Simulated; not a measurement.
KHgAs:
```
KHgAs
1.0
    4.61034     0.00000     0.00000
   -2.30517     3.99267     0.00000
    0.00000     0.00000    10.24583
K Hg As
2 2 2
Direct
  0.00000   0.00000   0.50000
  0.00000   0.00000   0.00000
  0.66667   0.33333   0.25000
  0.33333   0.66667   0.75000
  0.66667   0.33333   0.75000
  0.33333   0.66667   0.25000
```

Relaxed with PBE. Special points in fractions of this cell's reciprocal vectors: Γ (0.000, 0.000, 0.000); M (0.500, 0.000, 0.000); K (0.333, 0.333, 0.000); A (0.000, 0.000, 0.500); L (0.500, 0.000, 0.500); H (0.333, 0.333, 0.500).

Problem. List the band energies nearest the Fermi level at these points for the unnamed program at the PBE level (PAW).

Solution. In eV from the Fermi level; about four levels below and three above (degenerate sets whole), none deeper than 8.9 eV; points with the same levels are listed once.

| k | below | above |
|---|---|---|
| Γ | -1.36 -1.21 -0.07 -0.07 | 0.08 0.08 2.40 |
| M | -1.63 -1.55 -0.97 -0.74 | 1.14 1.35 1.56 |
| K | -2.99 -2.67 -0.67 -0.67 | 1.83 1.83 3.36 3.36 |
| A | 0.00 0.00 0.00 0.00 | 3.10 3.10 4.23 4.23 4.23 4.23 |
| L | -1.59 -1.59 -0.82 -0.82 | 1.34 1.34 1.64 1.64 |
| H | -2.83 -2.83 -0.62 -0.62 | 1.60 1.60 3.55 3.55 |

Space group P6_3/mmc. The first step of the workflow began from a Materials Project structure, measured or hypothetical; the Crystallography Open Database files this formula in space group No. 194, but the cells were not matched. Whether it is the stable phase at ambient conditions was not checked. The PBE relaxation kept the symmetry of its start; of distortions, only those at the zone centre were tested. A small band overlap can be real or an error of a semilocal functional. Scalar-relativistic: spin–orbit coupling is off unless named, which matters more the heavier the elements.

Potentials: the later of the program's two PAW sets.
